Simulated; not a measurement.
MgO:
```
CELL_PARAMETERS angstrom
      5.52203     0.00000     0.00000
      0.00000     5.52203     0.00000
      0.00000     0.00000     5.52203
ATOMIC_POSITIONS crystal
  Mg 0.25000 0.00000 0.50000
  Mg 0.75000 0.00000 0.50000
  Mg 0.50000 0.75000 0.00000
  Mg 0.50000 0.25000 0.00000
  Mg 0.00000 0.50000 0.75000
  Mg 0.00000 0.50000 0.25000
  O  0.25000 0.50000 0.00000
  O  0.75000 0.50000 0.00000
  O  0.00000 0.75000 0.50000
  O  0.00000 0.25000 0.50000
  O  0.50000 0.00000 0.75000
  O  0.50000 0.00000 0.25000
```

x, y and z are the axes in which the lattice vectors are written.

Problem. Give the high-frequency dielectric tensor and the Born effective charge tensors of the independent atoms from DFPT, LDA (plane waves, PAW).

Solution. 
ε∞:
```
2.64  0.00  0.00
0.00  2.64  0.00
0.00  0.00  2.64
```
Z* of atom 1 (Mg), rows: field, columns: displacement, in e:
```
1.94  0.00  0.00
0.00  1.55  0.00
0.00  0.00  1.55
```
Z* of atom 7 (O), rows: field, columns: displacement, in e:
```
-1.89   0.00   0.00
 0.00  -1.58   0.00
 0.00   0.00  -1.58
```

Space group Pm-3n. The workflow started from a Materials Project entry (that database holds measured and hypothetical structures alike); the Crystallography Open Database copy checked does not list it. It is not the phase usual at ambient conditions (space group No. 225). The cell was relaxed with LDA under the symmetry of its start; phonons on a q-mesh show no instability.

Potentials: the later of the program's two PAW sets.
